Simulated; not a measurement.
GaRu$_{3}$C:
```xyz
5
Lattice="4.0201 0.0000 0.0000 0.0000 4.0201 0.0000 0.0000 0.0000 4.0201" Properties=species:S:1:pos:R:3 pbc="T T T"
Ga     0.0000     0.0000     0.0000
Ru     0.0000     2.0100     2.0100
Ru     2.0100     0.0000     2.0100
Ru     2.0100     2.0100     0.0000
C      2.0100     2.0100     2.0100
```

Relaxed with PBE. Special points in fractions of this cell's reciprocal vectors: Γ (0.000, 0.000, 0.000); X (0.000, 0.500, 0.000); M (0.500, 0.500, 0.000); R (0.500, 0.500, 0.500).

Task: List the band energies nearest the Fermi level at these points for plane-wave PAW PBE.

Result: In eV from the Fermi level; about four levels below and three above (degenerate sets whole), none deeper than 8.9 eV; points with the same levels are listed once.

```tsv
k	below	above
Γ	-0.76 -0.76 -0.76 -0.55 -0.55	1.35 1.42 1.42 1.42
X	-0.90 -0.90 -0.68 -0.04	1.42 1.73 1.73
M	-0.94 -0.62 -0.59 -0.04	0.30 2.04 2.04
R	-1.44 -1.44 -1.44 -0.13 -0.13	1.16 1.16 1.16
```

Space group Pm-3m (anti-perovskite). The start of the workflow was typed in or built on a structure type; neither database checked (COD, Materials Project) lists it. Its standing as an ambient phase is unchecked. The cell was relaxed with PBE under the symmetry of its start; whether a distortion lowers the energy is not shown. No spin polarisation was allowed. Scalar-relativistic: spin–orbit coupling is off unless named, which matters more the heavier the elements.

Potentials: the earlier of the program's two PAW sets.
